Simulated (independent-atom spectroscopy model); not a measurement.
Calculated thin-foil intensities (RBEB ionisation, xraylib yields and rates) for an ideal detector. Only a fixed set of main lines is modelled (Kα, Kβ; from Sc Lℓ, Lη, Lα, Lβ1-4,6,15, Lγ1-3; from Gd Mα and Mβ, which are rough), and Siegbahn partners within 80 eV are merged at their weighted mean. Lines under 0.5 % are left out. Conditions: 200 keV beam, spectrum up to 40 keV.

Task: Which composition gives this spectrum?

```
energy (keV)  relative intensity
       0.615                 7.8
       0.628                 2.1
       0.705                73.5
       0.718                21.0
       0.792                 4.2
       1.204                 4.0
       1.245                 1.5
       1.379                88.6
       1.419                37.9
       1.490                 5.2
       6.400               100.0
       7.058                13.4
      11.208                67.0
      12.494                10.1
      12.652                0.55
```

In this model the signal per atom, relative to the largest, is 1.00 for the peak at 6.400, 0.997 for the peak at 1.379.

A. Fe₉Se₈
B. Fe₁₁Se₁₆
C. Fe₁₈Se₇
D. FeSe₂

Result: A. Assignments: 0.615 Fe Lℓ, 0.628 Fe Lη, 0.705 Fe Lα1,2, 0.718 Fe Lβ1, 0.792 Fe Lβ3,4, 1.204 Se Lℓ, 1.245 Se Lη, 1.379 Se Lα1,2, 1.419 Se Lβ1, 1.490 Se Lβ3,4, 6.400 Fe Kα1,2, 7.058 Fe Kβ1,3, 11.208 Se Kα1,2, 12.494 Se Kβ1,3, 12.652 Se Kβ2. Intensity over signal per atom gives Fe 100.0/1.00 ≈ 100, Se 88.6/0.997 ≈ 89, in the ratio 9 : 8.
